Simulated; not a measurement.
A: Hf (hcp, Mg type), a = b = 3.204 Å, c = 5.069 Å, α = β = 90.00°, γ = 120.00°
B: CdSiP2 (chalcopyrite), a = b = 5.724 Å, c = 10.582 Å, α = β = γ = 90.00°
C: Zr (hcp, Mg type), a = b = 3.2313 Å, c = 5.1732 Å, α = β = 90.00°, γ = 120.00°

Scan: energy against volume (even scaling of the relaxed cell, symmetry kept). One method and one kind of scan serve all of them; meshes and ranges differ. All were relaxed with their symmetry unable to fall. Hf is run without spin polarisation. Relaxed CdSiP2 has the space group of a phase filed in the COD or a table of measured cells, and wasn't matched to it further. Spin-orbit coupling is left out. Zr is run without spin polarisation.

Problem. Rank these by bulk modulus at fixed cell shape (fitted) (highest first), as PBE (plane waves to 420 eV, PAW, scalar-relativistic) gives it.

Solution. A (107 GPa), C (93.8 GPa), B (74.6 GPa)

(Under strain, the slope of the energy per volume gives the stress and its curvature an elastic modulus.)
